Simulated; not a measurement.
SiO2:
Space group R-3m, hexagonal axes (No. 166); a = 2.674 Å, b = 2.674 Å, c = 14.294 Å, α = 90.00°, β = 90.00°, γ = 120.00°

```json
[
 {"atom": "Si", "site": "3a", "symmetry": "-3m", "x": "0.0000", "y": "0.0000", "z": "0.0000"},
 {"atom": "O", "site": "6c", "symmetry": "3m", "x": "0.0000", "y": "0.0000", "z": "0.2702"}
]
```
(The calculation used a cell of 3 atoms; values per cell refer to that cell.)

Relaxed at zero pressure with r²SCAN in a plane-wave PAW code.

**Question.** The volume is raised by 3 % and shape and atoms relax at that volume. What pressure results, and how do the axes share the change?

**Answer.** -0.4 GPa; a 0.0 %, b 0.0 %, c 2.9 %; the energy rises by 0 meV/atom.

**Question.** The gap sampled on the k-mesh is 7.35 eV before. And after?

**Answer.** 7.36 eV.

**Question.** Give the new structure.

**Answer.** 
Space group R-3m, hexagonal axes (No. 166); a = b = 2.675 Å, c = 14.710 Å, α = β = 90.00°, γ = 120.00°

| atom | site | symmetry | x | y | z |
|---|---|---|---|---|---|
| Si | 3a | -3m | 0.0000 | 0.0000 | 0.0000 |
| O | 6c | 3m | 0.0000 | 0.0000 | 0.2720 |

The phase is kept; no other phase was compared at this pressure.

A made-up cell: these elements were put on the sites of a structure type; the Crystallography Open Database copy checked does not list it. It is not the phase usual at ambient conditions (space group No. 92, 152, 154). The cell was relaxed with r²SCAN under the symmetry of its start; its stability against distortions is not shown here. A crystal of weakly bound layers computed without a dispersion correction: the cell and the soft elastic constants depend strongly on that.

Potentials: the later of the program's two PAW sets.
